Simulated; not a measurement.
VC:
Space group Fm-3m (No. 225); a = b = c = 4.117 Å, α = β = γ = 90.00°

```tsv
atom	site	symmetry	x	y	z
V	4a	m-3m	0.0000	0.0000	0.0000
C	4b	m-3m	0.5000	0.5000	0.5000
```
(The calculation used a cell of 2 atoms; values per cell refer to that cell.)

Relaxed with PBEsol.

Question: Which orbitals make up the states near the Fermi level in PBEsol in a plane-wave PAW code?

Answer: Within 0.5 eV of the Fermi level: V 3d 84 %, C 2p 14 %. Projections are on Löwdin-orthogonalised atomic valence shells; empty p or d shells of many metals are not among them.

Question: Tabulate the density of states.

Answer: States/eV per cell of 2 atoms, in 0.25 eV bins, energy from the Fermi level.

| E (eV) | total | V 3d | C 2p | C 2s |
|---|---|---|---|---|
| -7.85 | 0.01 | 0.00 | 0.00 | 0.00 |
| -7.60 | 0.10 | 0.03 | 0.05 | 0.00 |
| -7.35 | 0.17 | 0.06 | 0.10 | 0.01 |
| -7.10 | 0.26 | 0.08 | 0.14 | 0.01 |
| -6.85 | 0.35 | 0.12 | 0.19 | 0.01 |
| -6.60 | 0.49 | 0.17 | 0.27 | 0.02 |
| -6.35 | 0.75 | 0.26 | 0.41 | 0.02 |
| -6.10 | 0.90 | 0.31 | 0.50 | 0.03 |
| -5.85 | 1.05 | 0.35 | 0.60 | 0.03 |
| -5.60 | 1.19 | 0.36 | 0.72 | 0.03 |
| -5.35 | 0.89 | 0.25 | 0.57 | 0.02 |
| -5.10 | 0.79 | 0.19 | 0.53 | 0.02 |
| -4.85 | 1.42 | 0.53 | 0.81 | 0.02 |
| -4.60 | 2.50 | 1.17 | 1.23 | 0.03 |
| -4.35 | 2.02 | 1.08 | 0.89 | 0.02 |
| -4.10 | 2.70 | 1.43 | 1.21 | 0.02 |
| -3.85 | 2.05 | 1.11 | 0.89 | 0.01 |
| -3.60 | 1.49 | 0.85 | 0.61 | 0.01 |
| -3.35 | 1.12 | 0.62 | 0.47 | 0.01 |
| -3.10 | 0.89 | 0.49 | 0.38 | 0.01 |
| -2.85 | 0.72 | 0.40 | 0.31 | 0.01 |
| -2.60 | 0.60 | 0.32 | 0.26 | 0.00 |
| -2.35 | 0.50 | 0.27 | 0.22 | 0.00 |
| -2.10 | 0.42 | 0.22 | 0.19 | 0.00 |
| -1.85 | 0.33 | 0.17 | 0.15 | 0.00 |
| -1.60 | 0.28 | 0.15 | 0.12 | 0.00 |
| -1.35 | 0.34 | 0.21 | 0.12 | 0.00 |
| -1.10 | 0.50 | 0.32 | 0.16 | 0.00 |
| -0.85 | 0.66 | 0.46 | 0.18 | 0.00 |
| -0.60 | 0.73 | 0.54 | 0.17 | 0.01 |
| -0.35 | 0.90 | 0.71 | 0.17 | 0.01 |
| -0.10 | 1.04 | 0.86 | 0.15 | 0.01 |
| 0.15 | 1.18 | 1.00 | 0.14 | 0.01 |
| 0.40 | 1.36 | 1.19 | 0.13 | 0.01 |
| 0.65 | 1.62 | 1.46 | 0.13 | 0.02 |
| 0.90 | 2.01 | 1.85 | 0.12 | 0.02 |
| 1.15 | 3.18 | 2.95 | 0.17 | 0.04 |
| 1.40 | 2.27 | 2.02 | 0.20 | 0.03 |
| 1.65 | 0.81 | 0.62 | 0.17 | 0.01 |
| 1.90 | 1.37 | 1.03 | 0.31 | 0.02 |
| 2.15 | 2.68 | 1.86 | 0.71 | 0.03 |
| 2.40 | 3.69 | 2.35 | 1.19 | 0.05 |
| 2.65 | 0.93 | 0.52 | 0.38 | 0.01 |
| 2.90 | 0.53 | 0.29 | 0.21 | 0.01 |
| 3.15 | 0.60 | 0.32 | 0.23 | 0.03 |
| 3.40 | 0.69 | 0.37 | 0.26 | 0.04 |
| 3.65 | 0.80 | 0.43 | 0.27 | 0.06 |
| 3.90 | 0.88 | 0.47 | 0.27 | 0.09 |
| 4.15 | 0.92 | 0.49 | 0.27 | 0.11 |
| 4.40 | 1.07 | 0.57 | 0.29 | 0.15 |
| 4.65 | 1.06 | 0.55 | 0.28 | 0.15 |

The cell was relaxed with PBEsol under the symmetry of its start; of distortions, only those at the zone centre were tested. The workflow began spin-polarised and lost its moments.

Potentials: the later of the program's two PAW sets.
